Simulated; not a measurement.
A plane-wave DFT run (scalar-relativistic PAW potentials unless the input names others): input and command.

```yaml
crystal:
  lattice:
    - [-5.5739975587, 0.0, 5.5739975587]
    - [-5.5739975587, -5.5739975587, 0.0]
    - [0.0, -5.5739975587, 5.5739975587]
  atoms:
    - { symbol: Fe, position: [0.0, 0.0, 0.5], spin: 3.12 }
    - { symbol: Ba, position: [0.0, 0.5, 0.0] }
    - { symbol: Ba, position: [0.0, 0.0, 0.0] }
    - { symbol: Ba, position: [0.5, 0.5, 0.5] }
    - { symbol: Ba, position: [0.5, 0.0, 0.5] }
    - { symbol: Ba, position: [0.5, 0.5, 0.0] }
    - { symbol: Ba, position: [0.5, 0.0, 0.0] }
    - { symbol: O, position: [0.1761610061, 0.8343179743, 0.3238389939], spin: 0.14 }
    - { symbol: O, position: [0.1761610061, 0.1656820257, 0.3238389939], spin: 0.14 }
    - { symbol: O, position: [0.2873038604, 0.7126961396, 0.7873038604] }
    - { symbol: O, position: [0.2743659929, 0.2256340071, 0.7743659929] }
    - { symbol: O, position: [0.7256340071, 0.7743659929, 0.2256340071] }
    - { symbol: O, position: [0.7126961396, 0.2873038604, 0.2126961396] }
    - { symbol: O, position: [0.8238389939, 0.8343179743, 0.6761610061], spin: 0.14 }
    - { symbol: O, position: [0.8238389939, 0.1656820257, 0.6761610061], spin: 0.14 }
basis:
  ecutwfc: 420
  xc_grid: 2
kpoints:
  mp_grid: { grid: [2, 3, 3], shift: [0.0, 0.0, 0.0] }
hamiltonian:
  xc: pbe
scf:
  occupations: { method: gaussian, width: 0.02 }
  max_iter: 100
output:
  forces: true
  eigenvalues: true
magnetization:
  spin_polarized: true
```

```bash
dft run input.yaml --threads 4 --pin off --max-ram 8192MiB --backend cpu --events-out ev --progress --plain --runs-dir out
```

Abridged log:
```
Pseudopotentials: kind: paw
Pseudopotential: Fe, paw, valence charge 16, recommended cutoff 420 eV (normal)
Pseudopotential: Ba, paw, valence charge 10, recommended cutoff 420 eV (normal)
Pseudopotential: O, paw, valence charge 6, recommended cutoff 420 eV (normal)
Functional definition: PBE
Crystal: 15 atoms, lattice volume = 346.362 Å³
Basis set: ecut = 420 eV, 6855 PW (Γ), exchange–correlation on 108×108×108 points (8 copies of the dense FFT grid, shifted against one another)
Bands: 79, of which v1, the nominal top of the filled ones, is band 62 counted from 1 (61 counted from 0)
Symmetry: 2 space group operations
k-points: 10 of 18
Initial density: superposition of atomic densities (chi_scale 0.1, normalization cell, long waves kept (reshape's long-wave potential 0.16 eV rms))
Starting moments: Σ|m| = 3.68 μB on 5 of 15 sites
Initial wavefunctions: pseudopotential atomic-orbital guess
Functional: x = pbe(κ = 0.804, μ = 0.21951497), c = pbe(β = 0.06672455)
SCF iter   1: F=—  HF=-44740.281003 eV  |F-HF|=—  |Δ(HF+E_count)|=         —  Δρ=5.85e-2 (↑5.85e-2 ↓5.74e-2) dr2=8.87e1  dr2_m=3.42e-1  M=3.608 μB ∫|m|=3.774 μB  β_m=0.30  ethr=3.10e-3  ⟨swp⟩=12.0  Hψ=8710  notcnv=0  defer=2
Mixer restart at iter 1: flushing history
spin=Collinear: Kerker preconditioning applied to the charge; magnetization (m = ρ↑ − ρ↓) channel mixes plain (no charge-response kernel on spin).
SCF iter   2: F=—  HF=-44729.966106 eV  |F-HF|=—  |Δ(HF+E_count)|=    1.03e1  Δρ=3.27e-2 (↑2.36e-2 ↓3.27e-2) dr2=2.60e1  dr2_m=1.06e0  M=5.199 μB ∫|m|=5.235 μB  β_m=0.39  ethr=3.10e-3  ⟨swp⟩=4.3  Hψ=3777  notcnv=0  defer=191
SCF iter   3: F=—  HF=-44725.385143 eV  |F-HF|=—  |Δ(HF+E_count)|=    4.58e0  Δρ=1.42e-2 (↑1.42e-2 ↓1.40e-2) dr2=7.94e0  dr2_m=1.11e-1  M=4.681 μB ∫|m|=4.813 μB  β_m=0.49  ethr=3.10e-3  ⟨swp⟩=4.0  Hψ=3211  notcnv=0  defer=199
SCF iter   4: F=—  HF=-44727.559729 eV  |F-HF|=—  |Δ(HF+E_count)|=    2.17e0  Δρ=1.25e-2 (↑7.80e-3 ↓1.25e-2) dr2=2.06e0  dr2_m=7.55e-2  M=4.111 μB ∫|m|=4.312 μB  β_m=0.58  ethr=3.10e-3  ⟨swp⟩=3.3  Hψ=3256  notcnv=0  defer=219
SCF iter   5: F=—  HF=-44728.104782 eV  |F-HF|=—  |Δ(HF+E_count)|=   5.45e-1  Δρ=5.51e-3 (↑4.97e-3 ↓5.51e-3) dr2=7.83e-1  dr2_m=2.18e-2  M=4.000 μB ∫|m|=4.208 μB  β_m=0.69  ethr=1.66e-3  ⟨swp⟩=3.4  Hψ=3093  notcnv=0  defer=232
SCF iter   6: F=—  HF=-44728.024473 eV  |F-HF|=—  |Δ(HF+E_count)|=   8.03e-2  Δρ=5.92e-3 (↑2.63e-3 ↓5.92e-3) dr2=3.76e-1  dr2_m=1.75e-2  M=4.000 μB ∫|m|=4.175 μB  β_m=0.71  ethr=6.32e-4  ⟨swp⟩=3.2  Hψ=2301  notcnv=0  defer=232
SCF iter   7: F=—  HF=-44728.052954 eV  |F-HF|=—  |Δ(HF+E_count)|=   2.85e-2  Δρ=2.14e-3 (↑2.10e-3 ↓2.14e-3) dr2=1.40e-1  dr2_m=8.62e-4  M=4.000 μB ∫|m|=4.192 μB  β_m=0.75  ethr=3.03e-4  ⟨swp⟩=3.6  Hψ=2929  notcnv=0  defer=225
SCF iter   8: F=—  HF=-44728.043002 eV  |F-HF|=—  |Δ(HF+E_count)|=   9.95e-3  Δρ=2.14e-3 (↑1.45e-3 ↓2.14e-3) dr2=5.01e-2  dr2_m=2.32e-3  M=4.000 μB ∫|m|=4.201 μB  β_m=0.74  ethr=1.13e-4  ⟨swp⟩=3.4  Hψ=2889  notcnv=0  defer=225
   ...
SCF iter  14: F=—  HF=-44728.052253 eV  |F-HF|=—  |Δ(HF+E_count)|=   4.11e-5  Δρ=1.16e-4 (↑7.27e-5 ↓1.16e-4) dr2=1.35e-4  dr2_m=3.11e-6  M=4.000 μB ∫|m|=4.196 μB  β_m=0.96  ethr=1.31e-7  ⟨swp⟩=2.0  Hψ=2690  notcnv=0  defer=226
SCF iter  15: F=—  HF=-44728.052257 eV  |F-HF|=—  |Δ(HF+E_count)|=   3.89e-6  Δρ=1.22e-4 (↑8.10e-5 ↓1.22e-4) dr2=1.35e-4  dr2_m=2.19e-6  M=4.000 μB ∫|m|=4.196 μB  β_m=0.75  ethr=1.09e-7  ⟨swp⟩=2.7  Hψ=2962  notcnv=0  defer=226
SCF iter  16: F=—  HF=-44728.052248 eV  |F-HF|=—  |Δ(HF+E_count)|=   8.23e-6  Δρ=3.87e-5 (↑2.65e-5 ↓3.87e-5) dr2=1.99e-5  dr2_m=3.82e-7  M=4.000 μB ∫|m|=4.196 μB  β_m=0.85  ethr=1.09e-7  ⟨swp⟩=2.1  Hψ=2700  notcnv=0  defer=226
SCF iter  17: F=—  HF=-44728.052323 eV  |F-HF|=—  |Δ(HF+E_count)|=   7.43e-5  Δρ=3.03e-5 (↑2.07e-5 ↓3.03e-5) dr2=9.47e-6  dr2_m=1.91e-7  M=4.000 μB ∫|m|=4.196 μB  β_m=0.77  ethr=1.61e-8  ⟨swp⟩=2.0  Hψ=2550  notcnv=0  defer=226
SCF iter  18: F=—  HF=-44728.052323 eV  |F-HF|=—  |Δ(HF+E_count)|=   3.01e-7  Δρ=9.76e-6 (↑9.33e-6 ↓9.76e-6) dr2=1.70e-6  dr2_m=2.86e-9  M=4.000 μB ∫|m|=4.196 μB  β_m=0.71  ethr=7.64e-9  ⟨swp⟩=2.0  Hψ=2792  notcnv=0  defer=226
SCF iter  19: F=—  HF=-44728.052323 eV  |F-HF|=—  |Δ(HF+E_count)|=   7.27e-8  Δρ=6.09e-6 (↑2.38e-6 ↓6.09e-6) dr2=2.44e-7  dr2_m=1.99e-8  M=4.000 μB ∫|m|=4.196 μB  β_m=0.86  ethr=1.37e-9  ⟨swp⟩=2.1  Hψ=2535  notcnv=0  defer=226
SCF iter  20: F=—  HF=-44728.052323 eV  |F-HF|=—  |Δ(HF+E_count)|=   1.67e-7  Δρ=1.19e-6 (↑1.09e-6 ↓1.19e-6) dr2=4.75e-8  dr2_m=9.07e-11  M=4.000 μB ∫|m|=4.196 μB  β_m=0.93  ethr=1.97e-10  ⟨swp⟩=2.1  Hψ=2567  notcnv=0  defer=226
SCF iter  21: F=-44728.052323 eV  HF=-44728.052323 eV  |F-HF|=9.82e-9  |Δ(HF+E_count)|=   2.51e-8  Δρ=1.28e-6 (↑1.04e-6 ↓1.28e-6) dr2=1.80e-8  dr2_m=2.95e-10  M=4.000 μB ∫|m|=4.196 μB  ethr=3.83e-11  ⟨swp⟩=15.5  Hψ=10281  notcnv=0
SCF 1 converged in 21 iterations: F = -44728.052323 eV  dr2 = 1.80e-8
SCF converged after 21 iterations
Magnetization: 4.0000 μB (64.0000 up, 60.0000 down)
Absolute magnetization: 4.2069 μB (∫|ρ↑−ρ↓|, with the PAW one-centre terms)
Spin contamination: 0.0460 ħ² per cell (⟨S²⟩ above its minimum at these occupations)
Per-site moments (μB) at R_I (Å): [(2.83269224, 0.78635999), (0.00224635, 1.15508442), (0.00224165, 1.15508442), (0.00222705, 1.15508442), (0.00224824, 1.15508442), (0.00695997, 0.97809340), (0.00517487, 1.03758880), (0.12710223, 0.78635999), (0.12632185, 0.78635999), (0.07070248, 0.97809340), (0.00314707, 1.03758880), (0.00314707, 1.03758880), (0.07070248, 0.97809340), (0.12632185, 0.78635999), (0.12710223, 0.78635999)]
Free energy (F): -44728.052323 eV
Harris-Foulkes:  -44728.052323 eV  (|F-HF|=9.82e-9)
Internal energy: -44728.052323 eV  (E = F + TS)
E sigma→0 (E₀):  -44728.052323 eV
Fermi energy:    7.139924 eV
--- Forces (eV/Å), atoms counted from 1 ---
  atom   1  Fe     0.00000000     0.00000000     0.00000000
  atom   2  Ba     0.00000000     0.00000000     0.00000000
  atom   3  Ba     0.00000000     0.00000000     0.00000000
  atom   4  Ba     0.00000000     0.00000000     0.00000000
  atom   5  Ba     0.00000000     0.00000000     0.00000000
  atom   6  Ba     0.00000000     0.00000000     0.00000000
  atom   7  Ba     0.00000000     0.00000000     0.00000000
  atom   8  O     -0.01336386    -0.00019866     0.00017534
  atom   9  O      0.00217967     0.01370849    -0.00225349
  atom  10  O     -0.00052651    -0.00027432     0.01469588
  atom  11  O     -0.00047797     0.00016767     0.00303725
  atom  12  O      0.00047797    -0.00016767    -0.00303725
  atom  13  O      0.00052651     0.00027432    -0.01469588
  atom  14  O     -0.00217967    -0.01370849     0.00225349
  atom  15  O      0.01336386     0.00019866    -0.00017534
```

Question: Find the fault.

Answer: The fault is a mesh that breaks the symmetry (kpoints.mp_grid.grid: [2, 2, 2] → [2, 3, 3], the first being the value of the sound run). Setting it back cures it. The log, from which this was withheld above, says: «Warning: crystal.symmetry: narrowed to the stabiliser of the k-point mesh — unitary ops 8 → 2; excluded 6 operations that carry a point of the 2×3×3 mesh (shift [0, 0, 0]) off the mesh (the run samples exactly the mesh kpoints.mp_grid names, as under crystal.symmetry.detect: false, and its converged state has the mesh's symmetry, not the crystal's; ε∞ …» The run converged all the same, with an energy at zero smearing 1.57 meV/atom below the reference's, largest force 0.015 eV/Å, gap on the mesh 0.23 eV, so convergence alone doesn't show that an input is right. A reference run on usual settings, whose relaxation ended at this geometry, converged, and the end of its own relaxation has largest force 0.015 eV/Å, gap on the mesh 0.22 eV.

It took 27 s on 4 threads of Intel(R) Xeon(R) Platinum 8488C (Sapphire Rapids), on a shared host, peak memory 1.3 GiB.